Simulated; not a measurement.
# Energy ranking of MgRuO structures

The calculation used DFT PBE, scalar-relativistic, plane waves, PAW. All cells share a 420 eV cutoff and Γ-centred k meshes spaced at most about 0.3 Å⁻¹ (about 0.25 or finer for metals, 2π included). Spin is collinear in cells that carry moments; the others ran without spin or lost their moments.

Energies over the elements count from the elements' standard structures at the same level (O₂ as a molecule), with no fitted energy shifts.

All energies are static (0 K, no zero-point motion). The comparison covers the computed candidates alone. The magnetic state reached may not be the lowest.

Invented guesses were relaxed alike, and ends that match in structure, energy and magnetic state were merged. ΔE counts from the first row. Coordination counts O atoms around Mg and Ru (those within 1.25 times the shortest such distance or 1.15 times the sum of covalent radii, 1.27 where that leaves under three; the shortest distance is added where it exceeds 1.18 times the sum of covalent radii). The ends were matched against large subsets of the Crystallography Open Database and the Materials Project, so a missing match doesn't prove that a structure is unreported.

```csv
#,reached from,type and space group,atoms,Å³/atom,coordination,ΔE (meV/atom),gap on mesh (eV),moments,in databases
1,random cell,P4/mmm (No. 123),3,12.8,"Mg 2, Ru 4",0,0.00,none,no match
2,MnGaPt type (P6_3/mmc),P6_3/mmc (No. 194),6,14.8,"Mg 6 from 2.9 Å, Ru 3",270,0.00,"parallel, 0.4 μB",no match
3,YCoC type (P4/mmm),P4/mmm (No. 123),3,18.1,"Mg 2, Ru 8 from 3.3 Å",948,0.00,"parallel, 2.1 μB",no match
4,SrZnSi type (P-6m2),P-6m2 (No. 187),3,13.5,"Mg 6 from 2.8 Å, Ru 6 from 2.8 Å",1134,0.00,none,no match
```

The lowest: Space group P4/mmm (No. 123), tetragonal, a = 3.094 Å, c = 4.006 Å. Mg is surrounded by 2 O at 2.00 Å, 8 Ru at 2.97 Å and 4 Mg at 3.09 Å; Ru is surrounded by 4 O at 2.19 Å, 8 Mg at 2.97 Å and 4 Ru at 3.09 Å; around O lie 2 Mg at 2.00 Å and 4 Ru at 2.19 Å. Its energy over the elements is −0.32 eV/atom. Whether it is stable depends on the other phases of the system, which aren't compared here. An observed structure of this formula, if there is one, may be missing.

```
CELL_PARAMETERS angstrom
3.09412 0.00000 0.00000
0.00000 3.09412 0.00000
0.00000 0.00000 4.00622
ATOMIC_POSITIONS crystal
Mg 0.50000 0.50000 0.50000
Ru 0.00000 0.00000 0.00000
O 0.50000 0.50000 0.00000
```

The second: Space group P6_3/mmc (No. 194), hexagonal, a = 3.469 Å, c = 8.529 Å. Mg is surrounded by 6 O at 2.93 Å and 6 Ru at 2.93 Å; Ru is surrounded by 3 O at 2.00 Å and 6 Mg at 2.93 Å; around O lie 3 Ru at 2.00 Å and 6 Mg at 2.93 Å. Counting O atoms around Mg and Ru, the first has Mg 2, Ru 4 and the second has Mg 6 from 2.9 Å, Ru 3. Cells relaxed within their symmetry can be saddle points. Some types were kept out of the candidates beforehand, so the set may lack a known form.
